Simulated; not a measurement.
# Ru under strain: Ru-101 nuclear quadrupole resonance

Cell: a COD entry, relaxed with PBE at fixed cell and then changed (z compressed by 3 %, ions relaxed).

```xyz
2
Lattice="2.7058 0.0000 0.0000 -1.3529 2.3433 0.0000 0.0000 0.0000 4.1534" Properties=species:S:1:pos:R:3 pbc="T T T"
Ru    0.0000    1.5622    1.0384
Ru    1.3529    0.7811    3.1151
```

Atom numbers follow the list; atoms alike are taken as one site, whose name carries the number of the first.

Computed with an electronic-structure code: DFT, PBE, plane waves and PAW, scalar-relativistic, 420 eV cutoff, Γ-centred 20×20×11 k-points, Fermi–Dirac smearing 0.05 eV.

Ru-101: I = 5/2, Q = 457.0 mb (year-2017 value). Static lattice, zero field.

**Question.** The simulated lines lie at 3.49, 6.98 MHz. What are |C_Q|, η and |V_zz| at Ru?

**Answer.** For I = 5/2 and η = 0 the lines are 3|C_Q|/20 and twice that; η pulls their ratio below 2. Here |C_Q| = 23.3 MHz, η = 0.00 and |V_zz| = 2.11 × 10²¹ V/m². The calculation gives V_zz negative; the lines don't show the sign. The site has 12 Ru at 2.60–2.71 Å.

An axis of threefold or higher order runs through Ru, so V_zz lies along it and η is zero.

With no gap above 0.1 eV, as in a metal, the gradients can converge slowly in k. Without spin–orbit coupling (the program notes it for Ru) the gradients can shift by some per cent, and by up to a factor of two, as the program warns. With these PAW files V_zz is typically within 2 to 3 % of all-electron values, but misses above 10 % occur on Ru. At this changed cell the PBE pressure is 16 GPa.

Run time: the run behind this (2 atoms in its input) needed 4.7 s of wall time on one thread of Intel Xeon 6975P-C (Granite Rapids), with a peak memory of 0.51 GiB. Launch command: `dft run input.yaml --threads 1 --pin off --max-ram 3072MiB --backend cpu --events-out ev --progress --plain --runs-dir out`. The host was shared, so the time is rough. The program was a development build.
